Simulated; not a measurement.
WO₃:
```yaml
crystal:
  lattice:
    - [3.82616, 0.00000, 0.00000]
    - [0.00000, 3.82616, 0.00000]
    - [0.00000, 0.00000, 3.82616]
  atoms:
    - { symbol: W, position: [0.00000, 0.00000, 0.00000] }
    - { symbol: O, position: [0.50000, 0.00000, 0.00000] }
    - { symbol: O, position: [0.00000, 0.00000, 0.50000] }
    - { symbol: O, position: [0.00000, 0.50000, 0.00000] }
```

Relaxed with PBE. Special points in fractions of this cell's reciprocal vectors: Γ (0.000, 0.000, 0.000); X (0.000, 0.500, 0.000); M (0.500, 0.500, 0.000); R (0.500, 0.500, 0.500).

Problem. List the band energies nearest the valence-band maximum at these points for PBE with spin–orbit coupling in a plane-wave PAW code.

Solution. In eV from the valence-band maximum; about four levels below and three above (degenerate sets whole), none deeper than 8.9 eV; points with the same levels are listed once.

| k | below | above |
|---|---|---|
| Γ | -0.97 -0.97 -0.97 -0.97 | 0.43 0.43 0.43 0.43 |
| X | -1.09 -1.09 -1.01 -1.01 | 0.65 0.65 3.86 3.86 |
| M | -1.83 -1.83 -0.02 -0.02 | 3.86 3.86 4.15 4.15 |
| R | 0.00 0.00 0.00 0.00 | 5.20 5.20 5.20 5.20 |

Space group Pm-3m (ReO3 type). A made-up cell: these elements were put on the sites of a structure type; the Crystallography Open Database copy checked does not list it. COD files the formula under space group No. 2, 14, 62, 129, 130, 191, so this cell is another polymorph or a model. Whether it is the stable phase at ambient conditions was not checked. The PBE relaxation kept the symmetry of its start. At this level the phase is dynamically unstable (imaginary phonons). No spin polarisation was allowed. No Hubbard U is applied.

Potentials: the later of the program's two PAW sets.
